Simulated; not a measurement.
Given:

Ni₃Pt:
```xyz
4
Lattice="3.6232 0.0000 0.0000 0.0000 3.6232 0.0000 0.0000 0.0000 3.6232" Properties=species:S:1:pos:R:3 pbc="T T T"
Ni     1.8116     0.0000     1.8116
Ni     0.0000     1.8116     1.8116
Ni     1.8116     1.8116     0.0000
Pt     0.0000     0.0000     0.0000
```
The run is spin-polarised.

This is the r²SCAN-relaxed structure.

**Question.** All from r²SCAN (plane waves, PAW), unless another level is named. Give the magnetic order.

**Answer.** ferromagnetic.

Space group Pm-3m (Cu3Au type). The workflow started from a Materials Project entry (that database holds measured and hypothetical structures alike); the Crystallography Open Database copy checked does not list it. With Ni and Pt taken as one species the cell has the higher symmetry Fm-3m, so it may be an ordered model of a mixed-site phase. Its standing as an ambient phase is unchecked. The r²SCAN relaxation kept the symmetry of its start; whether a distortion lowers the energy is not shown. Magnetic state: ferromagnetic, chosen from 4 collinear starts compared on coarse meshes (ties went to the first, and starts can fall back to one state), not a proven ground state. Other orbital occupations within this spin state were not tried. For itinerant 3d metals, meta-GGAs of the SCAN family and hybrids are commonly reported to give too large moments. Scalar-relativistic: spin–orbit coupling is off unless named, which matters more the heavier the elements.

Potentials: the later of the program's two PAW sets.
